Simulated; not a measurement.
B₂O₃:
```
B2O3
1.0
    4.34806     0.00000     0.00000
   -2.17403     3.76553     0.00000
    0.00000     0.00000     8.36914
B O
6 9
Direct
  0.76774   0.60150   0.77479
  0.39850   0.16623   0.10812
  0.83377   0.23226   0.44146
  0.60150   0.76774   0.22521
  0.16623   0.39850   0.89188
  0.23226   0.83377   0.55854
  0.14690   0.54905   0.46028
  0.45095   0.59785   0.79362
  0.40215   0.85310   0.12695
  0.54905   0.14690   0.53972
  0.59785   0.45095   0.20638
  0.85310   0.40215   0.87305
  0.00000   0.84080   0.66667
  0.15920   0.15920   0.00000
  0.84080   0.00000   0.33333
```

Cartesian axes are those of the cell as given.

Give the high-frequency dielectric tensor and the Born effective charge tensors of the independent atoms from DFPT, PBEsol in a plane-wave PAW code.


ε∞:
```
2.90  0.00  0.00
0.00  2.90  0.00
0.00  0.00  2.85
```
Z* of atom 1 (B), rows: field, columns: displacement, in e:
```
 3.20  -0.08   0.10
 0.17   1.92  -0.41
-0.33  -0.84   2.31
```
Z* of atom 7 (O), rows: field, columns: displacement, in e:
```
-1.09  -0.56   0.03
-0.47  -2.53  -0.56
 0.15  -0.73  -1.36
```
Z* of atom 13 (O), rows: field, columns: displacement, in e:
```
-1.67  -0.28   0.60
-0.28  -1.34   0.35
 0.96   0.55  -1.90
```

Space group P3_121. The workflow started from a Materials Project entry (that database holds measured and hypothetical structures alike); the Crystallography Open Database files this formula in space group No. 152, but the cells were not matched. Whether it is the stable phase at ambient conditions was not checked. The PBEsol relaxation kept the symmetry of its start; whether a distortion lowers the energy is not shown.

Potentials: the earlier of the program's two PAW sets. The files were generated under PBE; for other functionals the program regenerates the frozen cores, and for LDA and PBEsol the local potential too.
